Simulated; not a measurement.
# zincblende-structured AcAs

Level of theory: DFT, r²SCAN, scalar-relativistic, no spin polarisation; plane waves to 600 eV with PAW datasets, Γ-centred 6×6×6 mesh, 0.05 eV Gaussian smearing. The datasets are the program's generated set soft_2.

```cif
data_structure
_symmetry_space_group_name_H-M 'F-43m'
_symmetry_Int_Tables_number 216
_cell_length_a 7.0431
_cell_length_b 7.0431
_cell_length_c 7.0431
_cell_angle_alpha 90.000
_cell_angle_beta 90.000
_cell_angle_gamma 90.000
_cell_volume 349.38
loop_
_atom_site_label
_atom_site_type_symbol
_atom_site_symmetry_multiplicity
_atom_site_Wyckoff_symbol
_atom_site_fract_x
_atom_site_fract_y
_atom_site_fract_z
_atom_site_occupancy
Ac1 Ac 4 a 0.00000 0.00000 0.00000 1
As1 As 4 d 0.25000 0.25000 0.75000 1
```

The cell came from substitution into a structure type; whether the compound takes it is for experiment to say.

The cell above was scaled in volume, its shape and atoms being fixed by the lattice's symmetry. Energies are counted from the cell above.

The cell is relaxed to zero pressure at this level.

| V (Å³/atom) | ΔE (meV/atom) | P from the stress (GPa) |
| --- | --- | --- |
| 41.925 | 9.84 | 1.83 |
| 42.799 | 2.47 | 0.89 |
| 43.672 | 0.00 | 0.03 |
| 44.546 | 1.96 | -0.74 |
| 45.419 | 7.95 | -1.45 |
| 46.729 | 23.70 | -2.38 |

Problem. Do the energies and the pressures agree? Compare −ΔE/ΔV between neighbouring points (1 meV/Å³ = 0.1602 GPa) with the mean of their pressures.

Solution. 
```json
{"interval (Å³/atom)": "41.93 to 42.80", "−ΔE/ΔV (GPa)": "1.4", "mean P (GPa)": "1.4"}
{"interval (Å³/atom)": "42.80 to 43.67", "−ΔE/ΔV (GPa)": "0.5", "mean P (GPa)": "0.5"}
{"interval (Å³/atom)": "43.67 to 44.55", "−ΔE/ΔV (GPa)": "-0.4", "mean P (GPa)": "-0.4"}
{"interval (Å³/atom)": "44.55 to 45.42", "−ΔE/ΔV (GPa)": "-1.1", "mean P (GPa)": "-1.1"}
{"interval (Å³/atom)": "45.42 to 46.73", "−ΔE/ΔV (GPa)": "-1.9", "mean P (GPa)": "-1.9"}
```
They differ by 0.01 GPa at most.

Problem. What do the two routes give for V0, B0 and B0′?

Solution. A third-order Birch–Murnaghan fit of the energies: V0 = 43.71 Å³/atom, B0 = 41 GPa, B0′ = 3.8. A polynomial of P in ln V, with B = −dP/d ln V at P = 0: V0 = 43.71 Å³/atom, B0 = 41 GPa, B0′ = 3.8.

B0·V0 = 40.6 GPa × 43.71 Å³ = 11.06 eV/atom sets the scale: near the minimum ΔE ≈ ½ B0 V0 x², with x = V/V0 − 1, and a pressure of 0.4 GPa squeezes the volume by about 1 %. At the ends of the curve: x = −4.1 % predicts 9.2 meV/atom and the run gives 9.8; x = +6.9 % predicts 26.4 meV/atom and the run gives 23.7. The lopsidedness is anharmonic: atoms resist being pushed together more than being pulled apart.

 Spin–orbit coupling, which matters for such heavy elements, is left out.

Cost: 6 of the runs behind this (r2SCAN single point; inputs of 2 atoms) needed 4.9 to 29 s of wall time each (median 5.3 s), on 2 threads of Arm Neoverse V2. Launch command: `dft run input.yaml --threads 2 --pin off --max-ram 3072MiB --backend cpu --events-out ev --progress --plain --runs-dir out`. The hosts were shared, and the program was a development build.
